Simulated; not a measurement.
According to DFT-r²SCAN with PAW potentials, Tl in the dhcp (α-La type) structure (P6_3/mmc) relaxes to a = 3.489 Å, c = 11.333 Å. Tl on 2a has 12 nearest neighbours from 3.48 Å (cuboctahedral); Tl on 2c has 12 nearest neighbours from 3.48 Å (anticuboctahedral).

Electronic character: metallic (no gap).

The workflow started from a Materials Project entry (that database holds measured and hypothetical structures alike). Its sites differ from those of the usual phase in this space group: another stacking or structure type. The cell was relaxed with r²SCAN under the symmetry of its start; whether a distortion lowers the energy is not shown. Axis ratios of metals converge slowly with the k-mesh, so a and c are less sure than the volume. Scalar-relativistic: spin–orbit coupling is off unless named, which matters more the heavier the elements.

Potentials: the later of the program's two PAW sets.
